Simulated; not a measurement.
Relaxed-ion elastic tensor of B (diamond, Fd-3m) in GPa (Voigt order), the unnamed program at the PBEsol level (PAW); density 2.19 g/cm³, 8.19 Å³ per atom.

|  | 1 | 2 | 3 | 4 | 5 | 6 |
|---|---|---|---|---|---|---|
| 1 | 113 | 218 | 218 | 0.0 | 0.0 | 0.0 |
| 2 | 218 | 113 | 218 | 0.0 | 0.0 | 0.0 |
| 3 | 218 | 218 | 113 | 0.0 | 0.0 | 0.0 |
| 4 | 0.0 | 0.0 | 0.0 | -72.9 | 0.0 | 0.0 |
| 5 | 0.0 | 0.0 | 0.0 | 0.0 | -72.9 | 0.0 |
| 6 | 0.0 | 0.0 | 0.0 | 0.0 | 0.0 | -72.9 |

Question: Is the crystal mechanically stable?

Answer: No: the smallest eigenvalue of C is -105 GPa.

The start of the workflow was typed in or built on a structure type; neither database checked (COD, Materials Project) lists it. It is not the phase usual at ambient conditions (space group No. 166). Symmetry was held in the PBEsol relaxation. At this level the phase is mechanically unstable. As this level gives no gap, shear constants depend on the k-mesh and smearing (Fermi–Dirac, 0.1 eV here).

Potentials: the earlier of the program's two PAW sets. The files were generated under PBE; for other functionals the program regenerates the frozen cores, and for LDA and PBEsol the local potential too.
